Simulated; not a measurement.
ZnCl$_{2}$:
```yaml
crystal:
  lattice:
    - [-2.95333, 2.95333, 5.01300]
    - [2.95333, -2.95333, 5.01300]
    - [2.95333, 2.95333, -5.01300]
  atoms:
    - { symbol: Zn, position: [0.75000, 0.25000, 0.50000] }
    - { symbol: Zn, position: [0.00000, 0.00000, 0.00000] }
    - { symbol: Cl, position: [0.08507, 0.12500, 0.46007] }
    - { symbol: Cl, position: [0.87500, 0.33507, 0.96007] }
    - { symbol: Cl, position: [0.66493, 0.62500, 0.53993] }
    - { symbol: Cl, position: [0.37500, 0.91493, 0.03993] }
```

Relaxed with PBE.

Q: Which orbitals make up the states near the band edges in DFT-PBE with PAW potentials?

A: Top 1 eV of the valence band: Cl 3p 93 %, Zn 3d 6 %. Bottom 1 eV of the conduction band: Zn 4s 64 %, Cl 3p 23 %, Cl 3s 9 %. Projections are on Löwdin-orthogonalised atomic valence shells; empty p or d shells of many metals are not among them.

Q: Tabulate the density of states.

A: States/eV per cell of 6 atoms, in 0.25 eV bins, energy from the valence-band maximum.

| E (eV) | total | Cl 3p | Zn 3d | Zn 4s |
|---|---|---|---|---|
| -7.85 | 0.00 | 0.00 | 0.00 | 0.00 |
| -7.60 | 0.00 | 0.00 | 0.00 | 0.00 |
| -7.35 | 0.00 | 0.00 | 0.00 | 0.00 |
| -7.10 | 0.00 | 0.00 | 0.00 | 0.00 |
| -6.85 | 0.00 | 0.00 | 0.00 | 0.00 |
| -6.60 | 0.00 | 0.00 | 0.00 | 0.00 |
| -6.35 | 0.00 | 0.00 | 0.00 | 0.00 |
| -6.10 | 0.00 | 0.00 | 0.00 | 0.00 |
| -5.85 | 0.00 | 0.00 | 0.00 | 0.00 |
| -5.60 | 0.00 | 0.00 | 0.00 | 0.00 |
| -5.35 | 0.00 | 0.00 | 0.00 | 0.00 |
| -5.10 | 16.09 | 2.38 | 13.50 | 0.16 |
| -4.85 | 17.54 | 2.64 | 14.38 | 0.45 |
| -4.60 | 45.61 | 1.79 | 43.37 | 0.08 |
| -4.35 | 0.76 | 0.01 | 0.73 | 0.00 |
| -4.10 | 0.39 | 0.20 | 0.09 | 0.09 |
| -3.85 | 3.30 | 1.79 | 0.71 | 0.69 |
| -3.60 | 3.65 | 2.05 | 0.74 | 0.70 |
| -3.35 | 2.05 | 1.25 | 0.33 | 0.35 |
| -3.10 | 3.16 | 2.06 | 0.40 | 0.50 |
| -2.85 | 2.73 | 1.89 | 0.27 | 0.39 |
| -2.60 | 0.65 | 0.49 | 0.04 | 0.07 |
| -2.35 | 0.08 | 0.06 | 0.00 | 0.01 |
| -2.10 | 6.02 | 5.36 | 0.45 | 0.03 |
| -1.85 | 6.86 | 6.07 | 0.49 | 0.09 |
| -1.60 | 4.80 | 4.26 | 0.37 | 0.03 |
| -1.35 | 8.18 | 7.44 | 0.48 | 0.05 |
| -1.10 | 7.03 | 6.35 | 0.48 | 0.04 |
| -0.85 | 12.96 | 11.99 | 0.76 | 0.03 |
| -0.60 | 9.45 | 8.80 | 0.53 | 0.02 |
| -0.35 | 18.70 | 17.66 | 0.93 | 0.02 |
| -0.10 | 6.01 | 5.59 | 0.39 | 0.00 |
| 0.15 | 0.00 | 0.00 | 0.00 | 0.00 |
| 0.40 | 0.00 | 0.00 | 0.00 | 0.00 |
| 0.65 | 0.00 | 0.00 | 0.00 | 0.00 |
| 0.90 | 0.00 | 0.00 | 0.00 | 0.00 |
| 1.15 | 0.00 | 0.00 | 0.00 | 0.00 |
| 1.40 | 0.00 | 0.00 | 0.00 | 0.00 |
| 1.65 | 0.00 | 0.00 | 0.00 | 0.00 |
| 1.90 | 0.00 | 0.00 | 0.00 | 0.00 |
| 2.15 | 0.00 | 0.00 | 0.00 | 0.00 |
| 2.40 | 0.00 | 0.00 | 0.00 | 0.00 |
| 2.65 | 0.00 | 0.00 | 0.00 | 0.00 |
| 2.90 | 0.00 | 0.00 | 0.00 | 0.00 |
| 3.15 | 0.00 | 0.00 | 0.00 | 0.00 |
| 3.40 | 0.00 | 0.00 | 0.00 | 0.00 |
| 3.65 | 0.00 | 0.00 | 0.00 | 0.00 |
| 3.90 | 0.00 | 0.00 | 0.00 | 0.00 |
| 4.15 | 0.07 | 0.01 | 0.00 | 0.05 |
| 4.40 | 0.30 | 0.06 | 0.00 | 0.20 |
| 4.65 | 0.56 | 0.12 | 0.00 | 0.37 |
| 4.90 | 1.00 | 0.23 | 0.00 | 0.64 |
| 5.15 | 2.20 | 0.53 | 0.00 | 1.37 |
| 5.40 | 3.26 | 0.81 | 0.00 | 1.95 |
| 5.65 | 1.28 | 0.32 | 0.00 | 0.73 |
| 5.90 | 2.12 | 0.54 | 0.00 | 1.18 |
| 6.15 | 3.19 | 0.83 | 0.00 | 1.74 |
| 6.40 | 1.70 | 0.46 | 0.00 | 0.91 |
| 6.65 | 0.34 | 0.09 | 0.00 | 0.17 |
| 6.90 | 0.81 | 0.01 | 0.00 | 0.01 |
| 7.15 | 2.04 | 0.04 | 0.00 | 0.03 |
| 7.40 | 4.01 | 0.07 | 0.00 | 0.07 |
| 7.65 | 5.23 | 0.10 | 0.00 | 0.08 |
| 7.90 | 6.02 | 0.13 | 0.01 | 0.08 |
| 8.15 | 2.97 | 0.07 | 0.00 | 0.06 |
| 8.40 | 4.13 | 0.10 | 0.00 | 0.09 |
| 8.65 | 4.99 | 0.11 | 0.00 | 0.09 |
| 8.90 | 1.82 | 0.04 | 0.00 | 0.04 |

Space group I-42d. Its axis ratio c/a = 1.70 departs by over 6 % from that of the usual cell of this phase: another minimum, or an error of the functional. Symmetry was held in the PBE relaxation; whether a distortion lowers the energy is not shown. The volume lies over 15 % above that of the usual cell of this phase: another minimum, or an error of the functional.

Potentials: the later of the program's two PAW sets.
